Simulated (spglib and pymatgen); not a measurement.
Li$_{2}$ZrN$_{2}$ in P-3m1

Space group P-3m1 (No. 164); a = b = 3.2783 Å, c = 5.4338 Å, α = β = 90.00°, γ = 120.00°

| atom | site | symmetry | x | y | z |
|---|---|---|---|---|---|
| Li | 2d | 3m. | 0.6667 | 0.3333 | 0.3836 |
| Zr | 1a | -3m. | 0.0000 | 0.0000 | 0.0000 |
| N | 2d | 3m. | 0.3333 | 0.6667 | 0.2231 |

Task: Decompose the zone-centre vibrations into irreducible representations and say which are IR or Raman active.

Result: Point group -3m, 5 atoms in the primitive cell, 15 modes. Γ = 2A1g + 2Eg + 3A2u + 3Eu. Acoustic: A2u + Eu. IR active: 2A2u + 2Eu. Raman active: 2A1g + 2Eg. Silent: none. (Labels as in phonopy's character tables, standard setting.)

Task: State what symmetry allows for the dielectric, piezoelectric and elastic tensors.

Result: 
- Point group = -3m
- Centre of inversion = yes
- Chiral (Sohncke) group = no
- Spontaneous polarisation = forbidden
- Dielectric tensor = 2 independent; non-zero ε11, ε22, ε33
- Piezoelectric tensor = all zero
- Elastic tensor = 6 independent; non-zero C11, C12, C13, C14, C22, C23, C24, C33, C44, C55, C56, C66

(Cartesian frame: a along x, b in the xy plane; Voigt indices.)

The structure is the DFT-relaxed one (GGA, GGA+U or r2SCAN) of Materials Project entry mp-3216. By spglib and pymatgen, symprec 0.01 Å.
